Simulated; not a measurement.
Q: Ge3N4 in space group Fd-3m (No. 227; Ge on 16c, Ge on 8b, N on 32e) is relaxed with DFT-PBEsol with PAW potentials. What lattice parameters of the conventional cell result?

A: a = 8.231 Å.

Q: Give the free coordinates with the occupied sites.

A: In one choice of origin and axes:

| atom | site | symmetry | x | y | z |
|---|---|---|---|---|---|
| Ge | 16c | .-3m | 0.1250 | 0.1250 | 0.1250 |
| Ge | 8b | -43m | 0.5000 | 0.5000 | 0.5000 |
| N | 32e | .3m | 0.3669 | 0.3669 | 0.3669 |

Q: Is it a metal or does it have a gap at this level?

A: A gap of 2.12 eV.

Symmetry was held in the PBEsol relaxation. Scalar-relativistic: spin–orbit coupling is off unless named, which matters more the heavier the elements.

Potentials: the later of the program's two PAW sets.
